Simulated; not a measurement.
Given:

Mg2Ga5:
```
Mg2Ga5
1.0
   -4.35336     4.35336     3.57900
    4.35336    -4.35336     3.57900
    4.35336     4.35336    -3.57900
Mg Ga
4 10
Direct
  0.70037   0.70037   0.40074
  0.29963   0.29963   0.59926
  0.70037   0.29963   0.00000
  0.29963   0.70037   0.00000
  0.88497   0.18256   0.70241
  0.11503   0.81744   0.29759
  0.18256   0.48014   0.29759
  0.81744   0.51986   0.70241
  0.48014   0.18256   0.29759
  0.51986   0.81744   0.70241
  0.18256   0.88497   0.70241
  0.81744   0.11503   0.29759
  0.70997   0.70997   0.00000
  0.29003   0.29003   0.00000
```

This is the PBE-relaxed structure.

All from PBE (plane waves, PAW), unless another level is named. Estimate the density of states at the Fermi level.

0.27 states/eV per atom (mean over ±0.08 eV).

Give the formation energy from the elements (no fitted shifts).

-12 kJ/mol of atoms.

Space group I4/mmm. The workflow started from a Materials Project entry (that database holds measured and hypothetical structures alike); the Crystallography Open Database copy checked does not list it. Whether it is the stable phase at ambient conditions was not checked. Symmetry was held in the PBE relaxation; whether a distortion lowers the energy is not shown. The references are the lowest solids computed at this level, not always the standard phases. Scalar-relativistic: spin–orbit coupling is off unless named, which matters more the heavier the elements.

Potentials: the later of the program's two PAW sets.
